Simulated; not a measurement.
The cell whose phonons are given is a generated cell of GaPt: the first start was made by placing the elements on the sites of a structure type, and the end was not matched to a known phase here, so it may be hypothetical.

Phonons of a relaxed structure of GaPt by density-functional perturbation theory (low response-accuracy setting, no LO–TO term) at Γ and zone-boundary points with q components 0 or ½ of the primitive reciprocal vectors. Calculation: PBEsol (plane waves to 420 eV, PAW, scalar-relativistic). Γ-centred k-mesh 10×10×12, Fermi–Dirac smearing 0.05 eV. The values are rounded to 5 cm⁻¹; in metals and narrow-gap cells they move by 10 % and more with mesh and smearing.

```yaml
crystal:
  lattice:
    - [5.36676, 0.00000, 0.00000]
    - [-2.68338, 4.64775, 0.00000]
    - [0.00000, 0.00000, 4.19764]
  atoms:
    - { symbol: Pt, position: [0.00000, 0.50000, 0.00000] }
    - { symbol: Pt, position: [0.50000, 0.00000, 0.00000] }
    - { symbol: Pt, position: [0.50000, 0.50000, 0.00000] }
    - { symbol: Ga, position: [0.66667, 0.33333, 0.50000] }
    - { symbol: Ga, position: [0.33333, 0.66667, 0.50000] }
    - { symbol: Ga, position: [0.00000, 0.00000, 0.00000] }
```

Space group P6/mmm (No. 191), AFLOW prototype AB_hP6_191_f_ad (B35, as in CoSn).

```tsv
q	wavenumbers (cm⁻¹; i marks imaginary)
Γ	80i, 0 (×3), 45 (×2), 100, 105 (×2), 135 (×2), 140 (×2), 190 (×2), 230, 235, 240
M (½, 0, 0)	45i, 50 (×3), 85, 90, 95, 105, 115, 125, 130, 160, 165, 175, 185, 220, 230 (×2)
A (0, 0, ½)	70i, 45 (×2), 55 (×2), 95, 105 (×2), 110, 135 (×2), 145 (×2), 170, 185 (×2), 265, 270
L (½, 0, ½)	40i, 50 (×2), 80, 85, 95, 105, 110, 125, 140, 150 (×2), 155, 160, 170 (×2), 250, 260
```

### Question
What do these wavenumbers say about the structure?

### Answer
It is dynamically unstable: imaginary modes at Γ (80i cm⁻¹), M (½, 0, 0) (45i cm⁻¹), A (0, 0, ½) (70i cm⁻¹), L (½, 0, ½) (40i cm⁻¹).

No spin polarisation in the result.
